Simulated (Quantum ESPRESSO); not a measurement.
## Al₃GaN₄ (P-43m) under strain

```xyz
8
Lattice="4.4014 0.0000 0.0000 0.0000 4.4014 0.0000 0.0000 0.0000 4.4014" Properties=species:S:1:pos:R:3 pbc="T T T"
Al     2.2007     2.2007     0.0000
Al     0.0000     2.2007     2.2007
Al     2.2007     0.0000     2.2007
Ga     0.0000     0.0000     0.0000
N      3.2754     3.2754     1.1261
N      3.2754     1.1261     3.2754
N      1.1261     1.1261     1.1261
N      1.1261     3.2754     3.2754
```
The cell was made here from a computed Materials Project entry: atoms relaxed in the unchanged cell (PBE without dispersion, pw.x of a modified build of Quantum ESPRESSO, symmetry kept). The parent is Al3GaN4 in P-43m; whether this form has been observed was not checked. Stability against distortions was not tested.

The last row's change in full: strained by +2 % along the cube axis and by -1 % across it, atoms relaxed (PBE, pw.x of Quantum ESPRESSO); the other rows go along the same path.

Method: field gradients by PBE PAW (JTH datasets; density from pw.x of Quantum ESPRESSO, gradients reconstructed from it by a script), 25 Ha, k-mesh 5×5×5 through Γ. Values are those of the named site's first atom. Cores are frozen. Against all-electron runs on small test molecules, this scheme's |Vzz| missed by −7 % on Al, −8 % on Ga, under 1 % on N. Static lattice: thermal averaging is not included.

Unchanged cell: Vzz Al1 (a.u.) = -0.041, Vzz Ga (a.u.) = 0.000.

Q: How do these values move along the path (axial strain (%): -2, +2)?

A: 
```json
[
 {"axial strain (%)": "-2", "Vzz Al1 (a.u.)": "-0.009", "Vzz Ga (a.u.)": "0.074"},
 {"axial strain (%)": "0", "Vzz Al1 (a.u.)": "-0.041", "Vzz Ga (a.u.)": "0.000"},
 {"axial strain (%)": "+2", "Vzz Al1 (a.u.)": "-0.073", "Vzz Ga (a.u.)": "-0.071"}
]
```

As single numbers, gradients under 0.02 a.u. lie near what cutoff and mesh leave (some 0.003 a.u. in our sweeps); these rows share cutoff and mesh counts, so their differences are steadier.
